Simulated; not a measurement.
SnTe (rock salt, Fm-3m) at seven volumes, the unnamed program at the r²SCAN level (PAW), scaled uniformly. One row is withheld.

```tsv
V (Å³/atom)	P (GPa)
29.482	5.01
30.453	3.02
31.425	1.45
32.397	0.00
33.369	-1.23
34.341	-2.28
35.313	?
```

### Question
Fit the shown pressures and predict the withheld one.

### Answer
P = (3/2)B₀(x^(7/2) − x^(5/2))[1 + (3/4)(B′ − 4)(x − 1)] with x = (V₀/V)^(2/3). Least squares on the six rows gives V₀ = 32.394 Å³/atom, B₀ = 43.9 GPa, B′ = 4.02. At V = 35.313, x = 0.9441 and P = -3.19 GPa. The run itself gave -3.17 GPa. B′ is only rough: the pressures have a small kink between 30.453 and 31.425 Å³/atom, where the gap nearly closes, probably because the band edges swap on the 8×8×8 k-mesh.

Symmetry was held in the r²SCAN relaxation. At this level the phase is dynamically unstable (imaginary phonons). Spin–orbit coupling is left out wherever it is not named.

Potentials: the earlier of the program's two PAW sets.
